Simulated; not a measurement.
**Property card for two-dimensional Nb$_{2}$OSe$_{2}$**

Nb$_{2}$OSe$_{2}$:
```
Nb2OSe2
1.0
    4.14639     0.00000     0.00000
    0.00000     4.14639     0.00000
    0.00000     0.00000    33.00000
O Nb Se
1 2 2
Direct
  0.00000   0.00000   0.50000
  0.50000   0.00000   0.50000
  0.00000   0.50000   0.50000
  0.50000   0.50000   0.55382
  0.50000   0.50000   0.44618
```
The run is spin-polarised; directions of the spins, atom by atom: 0 ↑ ↓ 0 0.
The layer is periodic in x and y and isolated along z.

Method: plane-wave PAW r²SCAN+D4. Lattice and atoms are relaxed at this level; other levels are named.

**Structure**

```yaml
In-plane lattice: a = 4.146 Å
distance_between_the_outermost_nuclei: 3.55 Å
```

**Electronic structure**

```yaml
electronic_character: metallic
work_function: 5.16 eV
```

**Magnetism**

```yaml
magnetic_order: antiferromagnetic
net_moment: 0.00 μB per atom
```

**Charges**

```yaml
bader_charges: O -1.32, Nb +1.56, Se -0.90 e
```

Space group P4/mmm (V2Se2O-type). The layer was typed in or built on a layer type; whether it exists free-standing was not checked. The cell was relaxed with r²SCAN+D4 under the symmetry of its start, as lowered by the spin order; its stability against distortions is not shown here. Magnetic state: antiferromagnetic, chosen from 3 collinear starts compared on coarse meshes (ties went to the first, and starts can fall back to one state), not a proven ground state. Other orbital occupations within this spin state were not tried. No Hubbard U is applied.

Potentials: the later of the program's two PAW sets.
